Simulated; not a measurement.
TePd:
```yaml
crystal:
  lattice:
    - [3.39232, 0.00000, 0.00000]
    - [0.00000, 3.39232, 0.00000]
    - [0.00000, 0.00000, 3.39232]
  atoms:
    - { symbol: Pd, position: [0.00000, 0.00000, 0.00000] }
    - { symbol: Te, position: [0.50000, 0.50000, 0.50000] }
```

This is the PBEsol-relaxed structure.

All from the unnamed program at the PBEsol level (PAW), unless another level is named. Predict the bulk modulus (Birch–Murnaghan fit).

121 GPa.

And the highest zone-centre frequency?

67 cm⁻¹.

Space group Pm-3m (CsCl type). The cell is a constructed one: a structure type filled with these elements; neither database checked (COD, Materials Project) lists it. COD files the formula under space group No. 194, so this cell is another polymorph or a model. Its standing as an ambient phase is unchecked. The PBEsol relaxation kept the symmetry of its start; of distortions, only those at the zone centre were tested. The run is not spin-polarised. As this level gives no gap, phonon frequencies hold no LO–TO term and depend on the k-mesh and smearing (Fermi–Dirac, 0.1 eV here). Scalar-relativistic: spin–orbit coupling is off unless named, which matters more the heavier the elements.

Potentials: the earlier of the program's two PAW sets. The files were generated under PBE; for other functionals the program regenerates the frozen cores, and for LDA and PBEsol the local potential too.
